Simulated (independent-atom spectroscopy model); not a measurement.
## Angle-resolved photoemission from 0.37 nm Sn on GaN

Calculated: angle-resolved photoelectron peak ratio of a uniform film on a substrate, with effective attenuation lengths from TPP-2M inelastic mean free paths (nominal band gaps) corrected for elastic scattering by the single-scattering albedo, Dirac-Hartree-Slater cross sections, magic-angle geometry in the dipole approximation. Angles are from the surface normal. Film Sn (6.86 g/cm³) on GaN (6.15 g/cm³), photon energy 1253.6 eV, peaks Sn 3d5/2 (film) and Ga 3p3/2 (substrate).

Attenuation lengths: 1.46 nm for the film peak in the film, 2.05 nm for the substrate peak in the film and 1.76 nm in the substrate.

The ratio is R = R∞·[1 − exp(−d/(L_f cos θ))]/exp(−d/(L_s cos θ)), with L_f and L_s the first two lengths and R∞ = 4.888 the ratio of the bulk signals, which holds the third.

```
emission angle (°)  film/substrate ratio
                 0                  1.31
                10                  1.33
                20                  1.40
                30                  1.52
                40                  1.74
                45                  1.90
                50                  2.10
                55                  2.39
```
